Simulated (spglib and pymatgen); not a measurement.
Space group Pmma (No. 51); a = 4.446 Å, b = 2.761 Å, c = 4.821 Å, α = β = γ = 90.00°

| atom | site | symmetry | x | y | z |
|---|---|---|---|---|---|
| Mo | 2e | mm2 | 0.7500 | 0.0000 | 0.1709 |
| Ir | 2f | mm2 | 0.2500 | 0.5000 | 0.3241 |

Problem. Generate every atomic position in the conventional cell.

Solution. 4 atoms, in fractional coordinates:

```json
[
 {"atom": "Mo", "x": "0.2500", "y": "0.0000", "z": "0.8291"},
 {"atom": "Mo", "x": "0.7500", "y": "0.0000", "z": "0.1709"},
 {"atom": "Ir", "x": "0.2500", "y": "0.5000", "z": "0.3241"},
 {"atom": "Ir", "x": "0.7500", "y": "0.5000", "z": "0.6759"}
]
```

Structure: Materials Project mp-11481, relaxed with DFT. (spglib and pymatgen; tolerance 0.01 Å.)
